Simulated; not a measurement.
Is this BaTlH3 stable against decomposition?

Level of theory: DFT PBE, scalar-relativistic, plane waves, PAW. All cells share a 420 eV cutoff and Γ-centred k meshes spaced at most about 0.3 Å⁻¹ (2π included). No spin polarisation.

Formation energies are uncorrected and refer to the elements' standard structures at the same level (H₂ as a molecule).

These are static total energies at zero pressure. These runs have no spin–orbit coupling, which can matter for Tl. With hydrogen, zero-point motion can shift formation energies by some tens of meV/atom.

The competitors are the elements and 3 reference phases of this chemical system (from databases or known types: BaH2, BaTl2, BaTl4), relaxed at the same level; other known phases may be missing.

The candidate was reached from: Sc3TlB type (Pm-3m).

```cif
data_structure
_symmetry_space_group_name_H-M 'Pm-3m'
_symmetry_Int_Tables_number 221
_cell_length_a 5.0398
_cell_length_b 5.0398
_cell_length_c 5.0398
_cell_angle_alpha 90.000
_cell_angle_beta 90.000
_cell_angle_gamma 90.000
_cell_volume 128.01
loop_
_atom_site_label
_atom_site_type_symbol
_atom_site_symmetry_multiplicity
_atom_site_Wyckoff_symbol
_atom_site_fract_x
_atom_site_fract_y
_atom_site_fract_z
_atom_site_occupancy
Ba1 Ba 1 b 0.50000 0.50000 0.50000 1
Tl1 Tl 1 a 0.00000 0.00000 0.00000 1
H1 H 3 c 0.00000 0.50000 0.50000 1
```

The lowest competing mixture at this composition:

```
 phase    space group             source  share of atoms  ΔE_f (eV/atom)
    Tl              -            element          0.2000         -0.0014
H₂ gas              -            element          0.2000           0.000
  BaH2  Pnma (No. 62)  Materials Project          0.6000          -0.511
```

The lowest database cell of Tl (-0.0014) lies slightly below the reference, hence the non-zero entry.

Question: What are the hull's energy here, the candidate's formation energy and its margin?

Answer: The hull lies at -0.307 eV/atom, the weighted sum of the last column. The candidate has 0.094 eV/atom, which is 0.40 eV/atom above it. The candidate matches no cell in the subsets of the Crystallography Open Database and the Materials Project at hand. Such a cell could exist only far from equilibrium. It has the cubic perovskite type.
